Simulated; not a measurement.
NaCuO₂:
```cif
data_Cu2Na2O4
_chemical_formula_sum 'Na2 Cu2 O4'
_space_group_name_H-M_alt 'C2/m'
_space_group_IT_number 12
_space_group_name_Hall '-C 2y'
_cell_length_a 6.48563
_cell_length_b 2.73629
_cell_length_c 6.05804
_cell_angle_alpha 90.000
_cell_angle_beta 120.717
_cell_angle_gamma 90.000
loop_
_space_group_symop_operation_xyz
  'x, y, z'
  '-x, -y, -z'
  '-x, y, -z'
  'x, -y, z'
  'x+1/2, y+1/2, z'
  '-x+1/2, -y+1/2, -z'
  '-x+1/2, y+1/2, -z'
  'x+1/2, -y+1/2, z'
loop_
_atom_site_label
_atom_site_type_symbol
_atom_site_symmetry_multiplicity
_atom_site_Wyckoff_symbol
_atom_site_fract_x
_atom_site_fract_y
_atom_site_fract_z
_atom_site_occupancy
Na1 Na 2 c 0.50000 0.50000 0.50000 1
Cu1 Cu 2 a 0.00000 0.00000 0.00000 1
O1 O 4 i 0.07463 0.50000 0.22880 1
```
(The calculation used a cell of 4 atoms; values per cell refer to that cell.)

Relaxed with PBEsol.

Task: Which orbitals make up the states near the band edges at the PBEsol level (PAW)?

Result: Top 1 eV of the valence band: O 2p 65 %, Cu 3d 32 %. Bottom 1 eV of the conduction band: O 2p 58 %, Cu 3d 36 %. Projections are on Löwdin-orthogonalised atomic valence shells; empty p or d shells of many metals are not among them.

Task: Tabulate the density of states.

Result: States/eV per cell of 4 atoms, in 0.25 eV bins, energy from the valence-band maximum.

```tsv
E (eV)	total	O 2p	Cu 3d	Cu 4s
-6.35	0.00	0.00	0.00	0.00
-6.10	0.67	0.39	0.21	0.04
-5.85	2.42	1.39	0.79	0.15
-5.60	5.01	2.17	2.63	0.07
-5.35	3.32	1.63	1.51	0.05
-5.10	2.21	1.17	0.92	0.02
-4.85	1.07	0.60	0.40	0.01
-4.60	1.27	0.79	0.37	0.03
-4.35	2.73	1.55	0.99	0.06
-4.10	4.83	2.35	2.27	0.04
-3.85	4.46	2.52	1.73	0.04
-3.60	3.60	1.82	1.62	0.05
-3.35	2.74	1.41	1.23	0.02
-3.10	2.74	1.04	1.62	0.02
-2.85	2.05	0.67	1.32	0.02
-2.60	3.04	0.80	2.18	0.00
-2.35	3.46	0.75	2.57	0.07
-2.10	4.61	1.46	2.84	0.19
-1.85	4.11	2.15	1.72	0.12
-1.60	7.22	3.45	3.36	0.26
-1.35	3.07	1.75	1.19	0.05
-1.10	5.55	3.83	1.50	0.08
-0.85	1.82	1.25	0.52	0.00
-0.60	2.26	1.43	0.76	0.00
-0.35	3.46	2.18	1.18	0.00
-0.10	2.27	1.49	0.73	0.00
0.15	0.00	0.00	0.00	0.00
0.40	0.01	0.00	0.00	0.00
0.65	0.56	0.29	0.22	0.00
0.90	1.38	0.77	0.52	0.00
1.15	3.04	1.81	1.07	0.00
1.40	1.28	0.79	0.44	0.00
1.65	0.79	0.51	0.26	0.00
1.90	0.93	0.62	0.29	0.00
2.15	0.00	0.00	0.00	0.00
2.40	0.00	0.00	0.00	0.00
2.65	0.00	0.00	0.00	0.00
2.90	0.00	0.00	0.00	0.00
3.15	0.00	0.00	0.00	0.00
3.40	0.00	0.00	0.00	0.00
3.65	0.00	0.00	0.00	0.00
3.90	0.01	0.00	0.00	0.00
4.15	0.06	0.00	0.00	0.01
4.40	0.10	0.01	0.01	0.02
4.65	0.14	0.01	0.01	0.03
4.90	0.19	0.02	0.01	0.05
5.15	0.25	0.04	0.01	0.07
```

The first step of the workflow began from a Materials Project structure, measured or hypothetical; the Crystallography Open Database files this formula in space group No. 12, but the cells were not matched. Whether it is the stable phase at ambient conditions was not checked. Symmetry was held in the PBEsol relaxation; whether a distortion lowers the energy is not shown. No spin polarisation was allowed. No Hubbard U is applied.

Potentials: the later of the program's two PAW sets.
